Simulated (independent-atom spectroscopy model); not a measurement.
# Electron backscattering and penetration of ScB₄Os₃

Material: ScB₄Os₃, density 12.804 g/cm³ (from a cell in the Crystallography Open Database). Monte Carlo simulation with 6000 electron tracks, free-atom Dirac elastic cross sections and the Joy-Luo stopping power; no straggling, secondaries or channelling.

Beam tilt 70° from the normal.

```csv
beam (keV),backscatter coefficient,mean exit energy / beam energy,depth holding 99 % of tracks (nm),median deposition depth (nm),radius holding 90 % of exits (nm)
7,0.64,0.82,130,31,75
20,0.67,0.85,680,170,370
25,0.68,0.85,970,240,530
```

Run: 0.89 s of CPU time on 1 thread of Intel(R) Xeon(R) Processor @ 2.60GHz (shared host), peak memory 0.87 GiB.
